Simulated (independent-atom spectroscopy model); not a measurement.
## Electron-excited X-ray lines of Th₃B₂C₃

Material: Th₃B₂C₃, density 9.679 g/cm³ (from a DFT-relaxed cell). Calculated thin-foil intensities (RBEB ionisation, xraylib yields and rates) for an ideal detector. Only a fixed set of main lines is modelled (Kα, Kβ; from Sc Lℓ, Lη, Lα, Lβ1-4,6,15, Lγ1-3; from Gd Mα and Mβ, which are rough), and Siegbahn partners within 80 eV are merged at their weighted mean. Lines under 0.5 % are left out.

Conditions: 60 keV beam, spectrum up to 20 keV.

```tsv
energy (keV)	assignment	relative intensity
0.183	B Kα1,2	13.3
0.277	C Kα1,2	25.6
2.996	Th Mα1,2	100.0
3.147	Th Mβ	58.1
11.118	Th Lℓ	1.9
12.809	Th Lα2	3.2
12.968	Th Lα1	28.1
15.619	Th Lβ2,15	6.4
15.641	Th Lβ4	1.2
16.202	Th Lβ1	9.2
16.426	Th Lβ3	1.1
18.980	Th Lγ1	2.0
```

Q: How do the shares of the listed intensity compare with the atomic fractions?

A: Th: 84.5 % of the intensity, 37.5 % of the atoms; C: 10.2 % of the intensity, 37.5 % of the atoms; B: 5.3 % of the intensity, 25.0 % of the atoms. Ionisation cross sections and fluorescence yields differ from line to line.
